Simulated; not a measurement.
An unnamed-code run. Input:

Unnamed-code input:
```yaml
crystal:
  lattice:
    - [1.9330126201, 1.1160253566, 3.1537958183]
    - [-1.9330126201, 1.1160253566, 3.1537958183]
    - [0.0, -2.2320507131, 3.1537958183]
  atoms:
    - { symbol: Mg, position: [0.5, 0.5, 0.5] }
    - { symbol: Se, position: [0.0, 0.0, 0.0] }
kpoints:
  mp_grid: { grid: [7, 7, 7] }
hamiltonian:
  xc: hse06
  pseudopotentials: { kind: paw }
magnetization: { noncollinear: true, spin_orbit: true }
scf:
  n_extra_bands: 12
  occupations: { method: gaussian, width: 0.02 }
output:
  eigenvalues: true
  eigenstates:
    e_range: [-9.0, 12.0]
    kpoints:
      - [0.0, 0.0, 0.0]  # VBM
      - [0.5, 0.0, 0.5]  # CBM
      - [0.0, 0.0, 0.0]  # GAMMA
      - [0.5, 0.5, 0.5]  # T
      - [0.5, 0.0, 0.0]  # L
      - [0.5, 0.0, 0.5]  # F
      - [0.3750740329, -0.3750740329, 0.0]  # S_0
      - [0.6249259671, 0.0, 0.3750740329]  # S_2
      - [0.5, -0.2501480658, 0.2501480658]  # H_0
      - [0.7498519342, 0.2501480658, 0.5]  # H_2
```

Output (shortened):

```
Pseudopotentials: kind: paw_fr
Pseudopotential: Mg, paw_fr, valence charge 10
Pseudopotential: Se, paw_fr, valence charge 16
Functional definition: HSE06
non-collinear run that drives no moment, with spin-orbit …
Crystal: 2 atoms, lattice volume = 40.822 Å³
Basis set: ecut = 420 eV, 821 PW (Γ)
Bands: 38, of which v1, the nominal top of the filled ones, is band 26 counted from 1 (25 counted from 0)
Symmetry: 12 space group operations + 12 with time reversal
k-points: 44 of 343
Projection manifold: j_resolved (fully-relativistic pseudo-atomic orbitals)
PAW frozen core: Mg, regenerated for the run's functional, and the local potential with it
PAW frozen core: Se, regenerated for the run's functional, and the local potential with it
Initial density: superposition of atomic densities (chi_scale 0.1, normalization cell, long waves kept (reshape's long-wave potential 0.00 eV rms))
Initial wavefunctions: pseudopotential atomic-orbital guess
Eigensolver: davidson
Functional: x = pbe(κ = 0.804, μ = 0.2195149727645171), c = pbe(β = 0.06672455060314922), warm-up for x = pbe(κ = 0.804, μ = 0.2195149727645171) + 0.25 (exact …
SCF iter   1: F=—  HF=-7395.705565 eV  |F-HF|=—  |Δ(HF+E_count)|=         —  Δρ=4.69e-2  dr2=5.34e-1  dr2_m=0.00e0 (ungated)  ethr=1.00e-1  |M|=0.00e0 ∫|m|=0.00e0 μB  |m|>n=0.0e0 m-floor=0.0e0 τ_xc=0.0e0  β_m=0.30  ⟨swp⟩=6.3  Hψ=5820  notcnv=0
preconditioner: auto → none
SCF iter   2: F=—  HF=-7395.579573 eV  |F-HF|=—  |Δ(HF+E_count)|=   1.26e-1  Δρ=2.88e-2  dr2=1.85e-1  dr2_m=0.00e0 (ungated)  ethr=2.05e-3  |M|=0.00e0 ∫|m|=0.00e0 μB  |m|>n=0.0e0 m-floor=0.0e0 τ_xc=0.0e0  β_m=0.48  ⟨swp⟩=3.3  Hψ=3746  notcnv=0  defer=8
iter 3 solved again at ethr=3.63e-5 eV; its pass at ethr=7.13e-4 eV (dr2=9.44e-3 eV) is discarded
SCF iter   3: F=—  HF=-7395.556894 eV  |F-HF|=—  |Δ(HF+E_count)|=   2.27e-2  Δρ=6.32e-3  dr2=9.30e-3  dr2_m=0.00e0 (ungated)  ethr=3.63e-5  |M|=0.00e0 ∫|m|=0.00e0 μB  |m|>n=0.0e0 m-floor=0.0e0 τ_xc=0.0e0  β_m=0.58  ⟨swp⟩=2.7  Hψ=7492  notcnv=0  defer=16
SCF iter   4: F=-7395.560585 eV  HF=-7395.560444 eV  |F-HF|=1.41e-4  |Δ(HF+E_count)|=   3.55e-3  Δρ=7.47e-4  dr2=1.82e-4  dr2_m=0.00e0 (ungated)  ethr=3.58e-5  |M|=0.00e0 ∫|m|=0.00e0 μB  |m|>n=0.0e0 m-floor=0.0e0 τ_xc=0.0e0  ⟨swp⟩=3.8  Hψ=3946  notcnv=0  defer=18
SCF 1 stopped early in 4 iterations: F = -7395.560585 eV  dr2 = 1.82e-4
Crystal: 2 atoms, lattice volume = 40.822 Å³
Projection manifold: j_resolved (fully-relativistic pseudo-atomic orbitals)
Initial density: handed on by an earlier stage of this run
Initial wavefunctions: those handed on with the density
Functional: x = pbe(κ = 0.804, μ = 0.2195149727645171) + 0.25 (exact − pbe) at short range (hse, ω = 0.20786987370883472 Å⁻¹), c = pbe(β = 0.06672455060314922); HSE06 as pw.x's `hse` composes it (authors' and Libxc's form: `xc: wpbeh`)
Exchange kernel: α = 0.2500, screened, ω = 0.2079 Å⁻¹, Wigner–Seitz truncation, v(0) = 1046.8900 eV·Å³, q-mesh 7×7×7, nearest image of the exchange supercell L …
Frozen-core exchange: fock
SCF iter   1: F=—  HF=-7396.583962 eV  |F-HF|=—  |Δ(HF+E_count)|=         —  Δρ=4.33e-3  dr2=5.58e-3  dr2_m=0.00e0 (ungated)  ethr=7.01e-6  |M|=0.00e0 ∫|m|=0.00e0 μB  |m|>n=0.0e0 m-floor=0.0e0 τ_xc=0.0e0  β_m=0.30  ⟨swp⟩=6.2  Hψ=7048  notcnv=0
preconditioner: auto → none
SCF iter   2: F=—  HF=-7396.579516 eV  |F-HF|=—  |Δ(HF+E_count)|=   4.45e-3  Δρ=2.60e-3  dr2=1.57e-3  dr2_m=0.00e0 (ungated)  ethr=7.01e-6  |M|=0.00e0 ∫|m|=0.00e0 μB  |m|>n=0.0e0 m-floor=0.0e0 τ_xc=0.0e0  β_m=0.50  ⟨swp⟩=3.0  Hψ=4402  notcnv=0
SCF iter   3: F=—  HF=-7396.578298 eV  |F-HF|=—  |Δ(HF+E_count)|=   1.22e-3  Δρ=4.77e-4  dr2=3.54e-4  dr2_m=0.00e0 (ungated)  ethr=4.08e-6  |M|=0.00e0 ∫|m|=0.00e0 μB  |m|>n=0.0e0 m-floor=0.0e0 τ_xc=0.0e0  β_m=0.52  ⟨swp⟩=3.0  Hψ=4250  notcnv=0
SCF iter   4: F=—  HF=-7396.582344 eV  |F-HF|=—  |Δ(HF+E_count)|=   4.05e-3  Δρ=5.29e-4  dr2=6.67e-5  dr2_m=0.00e0 (ungated)  ethr=2.24e-7  |M|=0.00e0 ∫|m|=0.00e0 μB  |m|>n=0.0e0 m-floor=0.0e0 τ_xc=0.0e0  β_m=0.52  ⟨swp⟩=4.1  Hψ=5342  notcnv=0  defer=2
SCF iter   5: F=—  HF=-7396.582313 eV  |F-HF|=—  |Δ(HF+E_count)|=   3.08e-5  Δρ=9.15e-5  dr2=5.09e-6  dr2_m=0.00e0 (ungated)  ethr=2.24e-7  |M|=0.00e0 ∫|m|=0.00e0 μB  |m|>n=0.0e0 m-floor=0.0e0 τ_xc=0.0e0  β_m=0.63  ⟨swp⟩=3.0  Hψ=3734  notcnv=0
SCF iter   6: F=-7396.582344 eV  HF=-7396.582344 eV  |F-HF|=1.40e-7  |Δ(HF+E_count)|=   3.10e-5  Δρ=3.58e-5  dr2=3.50e-7  dr2_m=0.00e0 (ungated)  ethr=9.31e-9  |M|=0.00e0 ∫|m|=0.00e0 μB  |m|>n=0.0e0 m-floor=0.0e0 τ_xc=0.0e0  ⟨swp⟩=4.1  Hψ=4150  notcnv=0  defer=10
SCF 2 stopped early in 6 iterations: F = -7396.582344 eV  dr2 = 3.50e-7
hybrid outer 1: dexx = +4.164e-3 eV, tail = 5.57e-5 eV
Crystal: 2 atoms, lattice volume = 40.822 Å³
Projection manifold: j_resolved (fully-relativistic pseudo-atomic orbitals)
Exchange kernel: α = 0.2500, screened, ω = 0.2079 Å⁻¹, Wigner–Seitz truncation, v(0) = 1046.8900 eV·Å³, q-mesh 7×7×7, nearest image of the exchange supercell L …
Frozen-core exchange: fock
SCF iter   1: F=—  HF=-7396.582422 eV  |F-HF|=—  |Δ(HF+E_count)|=         —  Δρ=4.08e-5  dr2=2.94e-7  dr2_m=0.00e0 (ungated)  ethr=1.07e-6  |M|=0.00e0 ∫|m|=0.00e0 μB  |m|>n=0.0e0 m-floor=0.0e0 τ_xc=0.0e0  β_m=0.30  ⟨swp⟩=4.0  Hψ=3606  notcnv=0
preconditioner: auto → none
SCF iter   2: F=—  HF=-7396.582422 eV  |F-HF|=—  |Δ(HF+E_count)|=   1.59e-8  Δρ=2.17e-5  dr2=1.02e-7  dr2_m=0.00e0 (ungated)  ethr=1.06e-9  |M|=0.00e0 ∫|m|=0.00e0 μB  |m|>n=0.0e0 m-floor=0.0e0 τ_xc=0.0e0  β_m=0.65  ⟨swp⟩=4.0  Hψ=5002  notcnv=0
iter 3 solved again at ethr=3.59e-12 eV; its pass at ethr=3.23e-10 eV (dr2=9.35e-10 eV) is discarded
SCF iter   3: F=-7396.582422 eV  HF=-7396.582422 eV  |F-HF|=1.13e-8  |Δ(HF+E_count)|=   1.07e-8  Δρ=2.18e-6  dr2=1.43e-8  dr2_m=0.00e0 (ungated)  ethr=3.59e-12  |M|=0.00e0 ∫|m|=0.00e0 μB  |m|>n=0.0e0 m-floor=0.0e0 τ_xc=0.0e0  ⟨swp⟩=3.9  Hψ=7508  notcnv=0  defer=32
SCF 3 converged in 3 iterations: F = -7396.582422 eV  dr2 = 1.43e-8
hybrid outer 2: dexx = +1.676e-7 eV, tail = 7.18e-8 eV, Δε = 2.86e-3 eV (about 2.53e-4 eV left of the loop's levels)
NSCF: frozen V_eff on 10 k-points
hybrid SCF converged: 2 outer / 9 inner (+4 warm-up), last move |dexx| = 1.68e-7 eV, tail = 7.18e-8 eV
Stability not checked (fock_operator)
Magnetization: |M| = 0.0000 μB,  M = (+0.0000, +0.0000, +0.0000) μB
Absolute magnetization: 0.0000 μB (∫|m|)
  site 0: m = (+0.0000, +0.0000, +0.0000) μB, |m| = 0.0000 μB  (R = 1.13 Å)
  site 1: m = (+0.0000, +0.0000, +0.0000) μB, |m| = 0.0000 μB  (R = 1.13 Å)
Free energy (F): -7396.582422 eV
Frozen-core exchange: fock
Harris-Foulkes:  -7396.582422 eV  (|F-HF|=1.13e-8)
Internal energy: -7396.582422 eV  (E = F + TS)
E sigma→0 (E₀):  -7396.582422 eV
Fermi energy:    8.602005 eV
--- Per-component energies (eV) ---
  E_band       = -786.743604
  E_kinetic    = 196.313129
  E_local      = -3834.203488  (includes V_loc(G=0)·N_el)
  E_nonlocal   = -502.543217
  E_hartree    = 1691.793541
  E_xc         = -108.761333
  E_vxc        = -110.675459  (∫ρ·V_xc dr)
  E_exx        = -119.866092  (= α·E_x^exact, valence–valence)
  E_paw        = -2108.821487  (= ΣΔE_a)
  E_vpaw       = 320.513235  (= ΣTr[D̂ρ^β])
  E_aug_tail   = -0.000605  (compensation charges beyond the density's cutoff)
  E_ewald      = -2609.388603
  E_core_change = -1.104267  (= ΣΔE_core)
  E_smearing   =  0.000000  (= −TS)
  E_closure    =  0.000000  (closes the sum)
  Σ components = -7396.582422   (vs F -7396.582422, Δ=0.00e0)
  [band-id]    e_kinetic+e_local+e_nonlocal+2·e_hartree+e_vxc+2·e_exx+e_vpaw+e_augmentation_tail = -786.741506   (vs E_band -786.743604, Δ=2.10e-3)
--- Band table (eV; the first three rows and the last of 44) ---
  k-point 0: bands = ["-73.3033", "-73.3033", "-43.2756", "-43.2756", "-43.2753", "-43.2753", "-42.3642", "-42.3642", "-42.3641", "-42.3641", "-42.3608", "-42.3608", "-38.3935", "-38.3935", "-38.0984", "-38.0984", "-38.0983", "-38.0983", "-7.0270", "-7.0270", "6.7773", "6.7773", "7.2305", "7.2305", "7.2365", "7.2365", "10.6353", "10.6353", "15.5035", "15.5035", "15.5080", "15.5080", "15.5228", "15.5228", "18.2359", "18.2359", "18.2359", "18.2359"]
  k-point 1: bands = ["-73.3033", "-73.3033", "-43.2756", "-43.2756", "-43.2753", "-43.2753", "-42.3642", "-42.3642", "-42.3641", "-42.3641", "-42.3607", "-42.3607", "-38.3938", "-38.3938", "-38.0989", "-38.0989", "-38.0984", "-38.0984", "-6.8364", "-6.8364", "5.5343", "5.5343", "6.8187", "6.8187", "7.0937", "7.0937", "11.7580", "11.7580", "15.1827", "15.1827", "15.7660", "15.7660", "15.7768", "15.7768", "17.1238", "17.1238", "17.1389", "17.1389"]
  k-point 2: bands = ["-73.3032", "-73.3032", "-43.2755", "-43.2755", "-43.2753", "-43.2753", "-42.3642", "-42.3642", "-42.3640", "-42.3640", "-42.3606", "-42.3606", "-38.3943", "-38.3943", "-38.1000", "-38.1000", "-38.0984", "-38.0984", "-6.3466", "-6.3466", "3.3652", "3.3652", "6.5326", "6.5326", "6.8146", "6.8146", "12.1131", "12.1131", "14.9584", "14.9584", "14.9694", "14.9694", "16.4281", "16.4281", "18.1558", "18.1558", "18.2975", "18.2975"]
  k-point 43: bands = ["-73.3031", "-73.3031", "-43.2755", "-43.2755", "-43.2751", "-43.2751", "-42.3643", "-42.3643", "-42.3639", "-42.3639", "-42.3605", "-42.3605", "-38.3950", "-38.3950", "-38.1011", "-38.1011", "-38.0988", "-38.0988", "-5.6988", "-5.6988", "2.0092", "2.0092", "5.3882", "5.3882", "6.2701", "6.2701", "12.5585", "12.5585", "13.6569", "13.6569", "14.7920", "14.7920", "18.0981", "18.0981", "19.1821", "19.1821", "20.6414", "20.6414"]
  band table: 38 of 38 bands, residual norms ≤ 1.0e-3 eV
```

Cost: roughly 14 core-minutes on shared cores.

The points marked VBM and CBM come from a semilocal run.

Space group Fm-3m (rock salt). Symmetry was held in the HSE06 relaxation. The volume moved by -30 % from the start of the relaxation. Point labels and valley counts follow the cell and symmetry of the run, lower than the named group.

Potentials: the later of the program's two PAW sets.

The unnamed code is a plane-wave DFT program.
